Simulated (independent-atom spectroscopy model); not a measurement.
**Ca₂TiRuO₆: electron backscattering and penetration**

Material: Ca₂TiRuO₆, density 4.645 g/cm³ (from a DFT-relaxed cell). Simulated by single-scattering Monte Carlo in a thick homogeneous target (6000 tracks per energy, so values carry statistical noise): Dirac partial-wave elastic cross sections of free atoms and continuous slowing down by the Joy-Luo formula, without straggling or secondary electrons. Tracks are followed down to 3 % of the beam energy or 100 eV, whichever is larger.

Beam tilt 30° from the normal.

| beam (keV) | backscatter coefficient | mean exit energy / beam energy | depth holding 99 % of tracks (nm) | median deposition depth (nm) | radius holding 90 % of exits (nm) |
| --- | --- | --- | --- | --- | --- |
| 7 | 0.27 | 0.67 | 320 | 100 | 190 |
| 10 | 0.28 | 0.68 | 580 | 180 | 350 |
| 50 | 0.30 | 0.68 | 8700 | 2700 | 5400 |

Run: 2.2 s of CPU time on 1 thread of Intel(R) Xeon(R) Processor @ 2.60GHz (shared host), peak memory 0.87 GiB.
